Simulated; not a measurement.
Each is relaxed and computed with DFT-r²SCAN with PAW potentials. Which is the only metal?
A) SiC2N4, Pn-3m (Si on 2a, C on 4c, N on 8e)
B) Si2Ni, fluorite or antifluorite type
C) TiNi4GeO8, F-43m (Pearson symbol cF56)
D) SiC, zinc blende

B, Si2Ni, fluorite or antifluorite type. Si2Ni: metal; SiC: gap 1.71 eV (indirect); TiNi4GeO8: gap 2.07 eV (indirect); SiC2N4: gap 4.82 eV. Spin orders computed, not proven ground states: TiNi4GeO8, F-43m (Pearson symbol cF56) ferromagnetic. Standing as an ambient phase not checked: TiNi4GeO8, F-43m (Pearson symbol cF56); SiC2N4, Pn-3m (Si on 2a, C on 4c, N on 8e). Began spin-polarised and lost the moments: Si2Ni, fluorite or antifluorite type. Perhaps ordered models of mixed-site phases: TiNi4GeO8, F-43m (Pearson symbol cF56). All cells were relaxed under the symmetry of their starts (and spin orders); stability against distortions was not tested throughout. No Hubbard U is applied. Spin–orbit coupling is left out wherever it is not named.

Potentials: the later of the program's two PAW sets.
